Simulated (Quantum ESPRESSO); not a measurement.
pw.x input (Quantum ESPRESSO 7.5; LDA, PseudoDojo standard norm-conserving files, scalar-relativistic):

```
&CONTROL
  calculation = 'scf'
  pseudo_dir = './pseudo'
  outdir = './out'
  tprnfor = .true.
  tstress = .true.
/
&SYSTEM
  ibrav = 0
  nat = 12
  ntyp = 2
  ecutwfc = 84.0
  ecutrho = 336.0
  occupations = 'smearing'
  smearing = 'fd'
  degauss = 0.002
  nbnd = 20
/
&ELECTRONS
  conv_thr = 1.2e-09
/
ATOMIC_SPECIES
H 1.0080 H.upf
O 15.9990 O.upf
CELL_PARAMETERS angstrom
 -2.324705000000   2.324705000000   3.375295000000
  2.324705000000  -2.324705000000   3.375295000000
  2.324705000000   2.324705000000  -3.375295000000
ATOMIC_POSITIONS crystal
H   0.679520000000   0.848190000000   0.168670000000
H   0.598190000000   0.929520000000   0.668670000000
H   0.679520000000   0.510850000000   0.831330000000
H   0.260850000000   0.929520000000   0.331330000000
H   0.070480000000   0.739150000000   0.668670000000
H   0.151810000000   0.320480000000   0.831330000000
H   0.070480000000   0.401810000000   0.331330000000
H   0.489150000000   0.320480000000   0.168670000000
O   0.766960000000   0.766960000000   0.000000000000
O   0.516960000000   0.016960000000   0.500000000000
O   0.983040000000   0.483040000000   0.500000000000
O   0.233040000000   0.233040000000  -0.000000000000
K_POINTS automatic
8 8 8 0 0 0
```

End of the output:

```

[...]
     the Fermi energy is     3.8585 ev
!    total energy              =    -141.52534057 Ry
     estimated scf accuracy    <          4.2E-11 Ry
     smearing contrib. (-TS)   =       0.00000000 Ry
     internal energy E=F+TS    =    -141.52534057 Ry
     The total energy is F=E-TS. E is the sum of the following terms:
     one-electron contribution =     -59.21644349 Ry
     hartree contribution      =      43.36863728 Ry
     xc contribution           =     -38.55555272 Ry
     ewald contribution        =     -87.12198164 Ry
     convergence has been achieved in   9 iterations
     Forces acting on atoms (cartesian axes, Ry/au):
     atom    1 type  1   force =     0.01869854    0.00000000   -0.01233625
     atom    2 type  1   force =     0.00000000    0.01869854   -0.01233625
     atom    3 type  1   force =    -0.01869854    0.00000000   -0.01233625
     atom    4 type  1   force =    -0.00000000   -0.01869854   -0.01233625
     atom    5 type  1   force =     0.01869854   -0.00000000    0.01233625
     atom    6 type  1   force =     0.00000000   -0.01869854    0.01233625
     atom    7 type  1   force =    -0.01869854   -0.00000000    0.01233625
     atom    8 type  1   force =     0.00000000    0.01869854    0.01233625
     atom    9 type  2   force =     0.00000000    0.00000000    0.02500217
     atom   10 type  2   force =     0.00000000    0.00000000    0.02500217
     atom   11 type  2   force =    -0.00000000    0.00000000   -0.02500217
     atom   12 type  2   force =     0.00000000    0.00000000   -0.02500217
     Total force =     0.080715     Total SCF correction =     0.000001
     Computing stress (Cartesian axis) and pressure
          total   stress  (Ry/bohr**3)                   (kbar)     P=       -6.41
  -0.00003797   0.00000000   0.00000000           -5.59        0.00        0.00
   0.00000000  -0.00003797  -0.00000000            0.00       -5.59       -0.00
   0.00000000  -0.00000000  -0.00005470            0.00       -0.00       -8.05
```
In a gapped system the printed Fermi energy is only some level inside the gap.

Geometry of the Materials Project entry, not relaxed at this level.
